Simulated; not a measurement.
Q: Each is relaxed and computed with an electronic-structure code at the PBE level (PAW). Which is the only metal?
A. Si2Mo, fluorite or antifluorite type
B. SiO2, Pbca (Si on 8c, O on 8c, O on 8c)
C. SiC, zinc blende
D. SiSe2, Ibam (Se on 8j, Si on 4a)

A: A, Si2Mo, fluorite or antifluorite type. Si2Mo: metal; SiSe2: gap 2.21 eV (indirect); SiO2: gap 5.41 eV; SiC: gap 1.37 eV (indirect). Constructed cells (a structure type filled with these elements, in neither database checked): Si2Mo, fluorite or antifluorite type; SiO2, Pbca (Si on 8c, O on 8c, O on 8c). Not the usual ambient phase: Si2Mo, fluorite or antifluorite type; SiO2, Pbca (Si on 8c, O on 8c, O on 8c). Relaxed far from the usual cell of the phase: SiSe2, Ibam (Se on 8j, Si on 4a). Weakly bound layers, chains or molecules computed without a dispersion correction, so cells and soft constants are ill determined: SiSe2, Ibam (Se on 8j, Si on 4a). All cells were relaxed under the symmetry of their starts (and spin orders); stability against distortions was not tested throughout. Rows with no word on spin ran without spin polarisation. Scalar-relativistic: spin–orbit coupling is off unless named, which matters more the heavier the elements.

Potentials: the later of the program's two PAW sets.
